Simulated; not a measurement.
SiRu:
```cif
data_Ru4Si4
_chemical_formula_sum 'Si4 Ru4'
_space_group_name_H-M_alt 'P213'
_space_group_IT_number 198
_space_group_name_Hall 'P 2ac 2ab 3'
_cell_length_a 4.68995
_cell_length_b 4.68995
_cell_length_c 4.68995
_cell_angle_alpha 90.000
_cell_angle_beta 90.000
_cell_angle_gamma 90.000
loop_
_atom_site_label
_atom_site_type_symbol
_atom_site_symmetry_multiplicity
_atom_site_Wyckoff_symbol
_atom_site_fract_x
_atom_site_fract_y
_atom_site_fract_z
_atom_site_occupancy
Si1 Si 4 a 0.83828 0.83828 0.83828 1
Ru1 Ru 4 a 0.13110 0.13110 0.13110 1
```

Relaxed with PBEsol.

**Question.** Decompose the optical modes at the zone centre into irreducible representations, and say which are infrared and Raman allowed.

**Answer.** Point group 23: Γ_opt = 2A + 2E + 5T. Infrared: T. Raman: A, E, T.

**Question.** Assign frequencies (DFPT, the unnamed program at the PBEsol level (PAW); without the LO–TO term).

**Answer.** A 163, E 169, T 195, T 259, T 305, E 306, T 324, A 404, T 445 cm⁻¹.

Space group P2_13. The cell was relaxed with PBEsol under the symmetry of its start. No spin polarisation was allowed.

Potentials: the earlier of the program's two PAW sets. The files were generated under PBE; for other functionals the program regenerates the frozen cores, and for LDA and PBEsol the local potential too.
